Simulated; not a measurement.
# SnSe2: do the settings matter for the field gradients?

This input was run with an electronic-structure code:

```yaml
crystal:
  lattice:
    - [3.811, 0.0, 0.0]
    - [-1.9055, 3.3004228138, 0.0]
    - [0.0, 0.0, 6.136]
  atoms:
    - { symbol: Sn, position: [0.0, 0.0, 0.0] }
    - { symbol: Se, position: [0.3333333333, 0.6666666667, 0.249] }
    - { symbol: Se, position: [0.6666666667, 0.3333333333, 0.751] }
kpoints:
  mp_grid: { grid: [13, 13, 7] }
scf:
  occupations: { method: fermi_dirac, width: 0.02 }
hamiltonian:
  xc: pbe
  pseudopotentials: { kind: paw }
output:
  forces: true
  stress: true
  populations: true
  efg: { quadrupole_moments_barn: { Sn: -0.132 }, contact_densities: true }
basis:
  ecutwfc: "350 eV"
```

The quadrupole moment typed for Sn is that of the 23.9 keV Mössbauer state of ¹¹⁹Sn; the ground state has I = 1/2 and no quadrupole moment.

It converged. Of its output the block on the nuclei alone is shown, without the SCF iterations, energies, forces and stress (one atom of each set):

```
--- PAW observables at the nuclei: V_zz in 10²¹ V/m², potentials from the cell's mean, atoms counted from 1 ---
  atom   1  Sn V_zz =    +0.300275   η = 0.0000   by run symmetry: allowed   C_q = -0.9584 MHz
            electrostatic potential = -8170.667628 V   contact ρ = 1236322.783149 e/Å³
  atom   2  Se V_zz =    -9.991691   η = 0.0000   by run symmetry: allowed
            electrostatic potential = -4711.115499 V   contact ρ = 262890.136849 e/Å³
```

Problem. Can these gradients be trusted, and how do they compare with a run on standard settings?

Solution. They agree with the standard run. Against the standard input the change is `basis.ecutwfc`: not typed → 350 eV. A site carries the number of its first atom; V_zz in 10²¹ V/m².

```json
{"site": "Sn", "atom": "1", "V_zz standard": "0.29", "η standard": "0.00", "V_zz here": "0.30", "η here": "0.00"}
{"site": "Se", "atom": "2", "V_zz standard": "-10.00", "η standard": "0.00", "V_zz here": "-9.99", "η here": "0.00"}
```

No V_zz moves by more than 0.01. SCF iterations: 6 and 6. New warnings: cutoff below recommended. In the changed run the cutoff of 350 eV lies below the one recommended for these PAW files, yet the gradients stay close to the reference.

On the reference run: The calculated pressure of 6 GPa (PBE) comes partly from the unrelaxed atoms: it is 2.6 GPa once they are relaxed in the same cell. The largest force is 0.8 eV/Å, so the atoms aren't at the calculated equilibrium and relaxing them would move these values. Without spin–orbit coupling (the program notes it for Sn) the gradients can shift by some per cent, and by up to a factor of two, as the program warns.

Time and hardware: 3 timed runs behind this (inputs of 3 atoms) took 13 to 67 s of wall time each, on one thread of Arm Neoverse V2. Launch command: `dft run input.yaml --threads 1 --pin off --max-ram 3072MiB --backend cpu --events-out ev --progress --plain --runs-dir out`. The hosts were shared, and the program was a development build.
